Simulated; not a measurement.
Putting Li into VBrO

Level of theory: DFT PBE+U+D3(BJ), scalar-relativistic, plane waves, PAW.

Settings: cutoff 420 eV, Γ-centred mesh 8×6×4 on the computed 6-atom cell, Gaussian smearing of 0.02 eV; U_eff V 3.25 eV on the d shells (Löwdin-orthogonalised atomic orbitals); collinear spin from starting moments 1.71 1.71 0 0 0 0 μB for the host; each changed cell takes a mesh and smearing chosen by its own gap and starts from the host's moments or customary ones, or runs without spin. Cells and atoms are relaxed to the nearest stationary point that keeps the symmetry of their start (forces under 0.02 to 0.04 eV/Å, stress under 0.1 to 0.2 GPa); energies are at zero smearing, without zero-point or thermal terms.

Relaxed host (gap on the mesh 1.58 eV):

```yaml
crystal:
  lattice:
    - [3.43996, 0.00000, 0.00000]
    - [0.00000, 3.78309, 0.00000]
    - [0.00000, 0.00000, 8.46838]
  atoms:
    - { symbol: V, position: [0.50000, 0.50000, 0.10833] }
    - { symbol: V, position: [0.00000, 0.00000, 0.89167] }
    - { symbol: Br, position: [0.00000, 0.50000, 0.32844] }
    - { symbol: Br, position: [0.50000, 0.00000, 0.67156] }
    - { symbol: O, position: [0.00000, 0.50000, 0.96137] }
    - { symbol: O, position: [0.50000, 0.00000, 0.03863] }
```

Cases: (1) 2 Li in a 1×1×1 repeat of the cell, at (0.000 0.500 0.633), (0.500 0.000 0.367) in fractions of that repeat, 2.58 Å from the nearest atom of the relaxed host.

The table gives the energy per Li taken from Li metal (negative: uptake is favourable), the mean voltage, the swelling and the final surroundings.

| case | formula | energy per Li (eV) | mean voltage (V) | ΔV (%) | principal strains (%) | nearest host atoms of the first Li | gap (eV) | moment (μB/cell) |
| --- | --- | --- | --- | --- | --- | --- | --- | --- |
| 1 | LiVBrO | -1.67 | 1.67 | +10.3 | +13.4 +3.0 -5.6 | 1 (O) from 1.87 Å | 1.89 | 6.0 |

Each ion keeps what symmetry its start has, so a lower place off a symmetric site can be missed, above all for H.

Voltages count 1 electron per Li and hold for the ions inside the host, not for its break-up into other phases.

Relaxed structure of case 1:

```cif
data_structure
_symmetry_space_group_name_H-M 'P 1'
_symmetry_Int_Tables_number 1
_cell_length_a 3.5419
_cell_length_b 4.2917
_cell_length_c 7.9962
_cell_angle_alpha 90.000
_cell_angle_beta 90.000
_cell_angle_gamma 90.000
_cell_volume 121.55
loop_
_atom_site_label
_atom_site_type_symbol
_atom_site_fract_x
_atom_site_fract_y
_atom_site_fract_z
_atom_site_occupancy
V1 V 0.50000 0.50000 0.07688 1
V2 V 0.00000 0.00000 0.92312 1
Br1 Br 0.00000 0.50000 0.34557 1
Br2 Br 0.50000 0.00000 0.65443 1
O1 O 0.00000 0.50000 0.92648 1
O2 O 0.50000 0.00000 0.07352 1
Li1 Li 0.00000 0.50000 0.69227 1
Li2 Li 0.50000 0.00000 0.30773 1
```

The state reached may not be the lowest one. The program reads another magnetic order as possibly lower. Moments started parallel, and an antiferromagnetic order may lie lower.

Cost: 2 runs of about 2.2 core-minutes in all, on Intel Xeon 6975P-C (Granite Rapids) (shared hosts).